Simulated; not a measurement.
## Ba3Y: distorted cells

Theory: DFT PBE, scalar-relativistic, plane waves, PAW.

Cutoff 420 eV; k points 10×10×10 on the computed 4-atom cell (Γ-centred); Gaussian smearing, width 0.10 eV; no spin polarisation.

Reference cell:

```yaml
crystal:
  lattice:
    - [-2.95599, 2.95599, 5.93380]
    - [2.95599, -2.95599, 5.93380]
    - [2.95599, 2.95599, -5.93380]
  atoms:
    - { symbol: Ba, position: [0.75000, 0.25000, 0.50000] }
    - { symbol: Ba, position: [0.25000, 0.75000, 0.50000] }
    - { symbol: Ba, position: [0.50000, 0.50000, 0.00000] }
    - { symbol: Y, position: [0.00000, 0.00000, 0.00000] }
```

Each variant moves atoms of this cell by the vectors given, if any (Å), and then applies a symmetric strain (tensor components, Cartesian axes). The reference cell isn't relaxed at this level. Energies are per atom at zero smearing, counted from the lowest variant. Pressure is positive in compression.

1. no strain; moves: Y4 (0.000, 0.090, 0.000)
2. strain (xx yy zz yz xz xy, %) 0.86 0.86 9.86 0.00 0.00 0.00
3. strain (xx yy zz yz xz xy, %) 0.95 0.95 -2.05 0.00 0.00 0.00

```csv
result,ΔE (meV/atom),P (GPa),largest force (eV/Å)
A,1.7,-0.10,0.14
B,0.0,-0.10,0.00
C,33.4,-1.19,0.00
```

**Question.** Which variant gave which result?

**Answer.** A is 1, B is 3, C is 2. The pressure falls as the cell grows: from the smallest volume to the largest the variants are 3, 1, 2.

Time and hardware: 3 timed runs behind this (PBE single point; inputs of 4 atoms) took 31 to 60 s of wall time each, on one thread (processor not recorded). Launch command: `dft run input.yaml --threads 1 --pin off --max-ram 1331MiB --backend cpu --events-out ev --progress --plain --runs-dir out`. The program was a development build.
